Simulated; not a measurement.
The cell whose phonons are given is a generated cell of Bi: the first start was made by placing the elements on the sites of a structure type, and the end was not matched to a known phase here, so it may be hypothetical. Known forms of Bi include space group No. 166.

Phonons of a relaxed structure of Bi by density-functional perturbation theory (low response-accuracy setting, no LO–TO term) at Γ and zone-boundary points with q components 0 or ½ of the primitive reciprocal vectors. Computed with r2SCAN (plane waves to 500 eV, PAW, scalar-relativistic). Γ-centred k-mesh 14×14×14, Fermi–Dirac smearing 0.05 eV. The values are rounded to 5 cm⁻¹; in metals and narrow-gap cells they move by 10 % and more with mesh and smearing.

```
CELL_PARAMETERS angstrom
      2.30092     1.32844     1.87801
     -2.30092     1.32844     1.87801
      0.00000    -2.65687     1.87801
ATOMIC_POSITIONS crystal
  Bi 0.50000 0.50000 0.50000
```

Space group Pm-3m (No. 221), AFLOW prototype A_cP1_221_a (A_h).

```json
[
 {"q": "Γ", "wavenumbers (cm⁻¹; i marks imaginary)": "0 (×3)"},
 {"q": "(½, 0, 0)", "wavenumbers (cm⁻¹; i marks imaginary)": "10i (×2), 40"},
 {"q": "(½, ½, 0)", "wavenumbers (cm⁻¹; i marks imaginary)": "25, 50 (×2)"},
 {"q": "(½, ½, ½)", "wavenumbers (cm⁻¹; i marks imaginary)": "130i (×3)"}
]
```

What do these wavenumbers say about the structure?

It is dynamically unstable: imaginary modes at (½, ½, ½) (130i cm⁻¹).

The atoms are displaced along the most unstable mode at (½, ½, ½) (one member of a degenerate set) (largest move 0.15 Å) and cell and atoms are relaxed. What results?

The pattern moves Bi by 1.00 (largest amplitude of each element, relative to the largest of all) and lowers the symmetry to R-3m (No. 166) in a cell of 2 atoms. On relaxation it does not go back: it reaches R-3m (No. 166), AFLOW prototype A_hR2_166_c (A7, as in As), 0.06 eV/atom below the parent; volume +6.6 %.

Bi is taken in the trigonal space group R-3m, hexagonal axes (No. 166), Pearson symbol hR2. Cell: a = 4.5352 Å, b = 4.5352 Å, c = 12.3708 Å, α = 90.00°, β = 90.00°, γ = 120.00°. Bi on 6c is surrounded by 3 Bi at 3.073 Å and 3 Bi at 3.630 Å (octahedral). (Neighbours: up to the widest gap in distance over summed covalent radii, below 1.35, at either atom.)
(The calculation used a cell of 2 atoms; values per cell refer to that cell.)

No spin polarisation in the result.
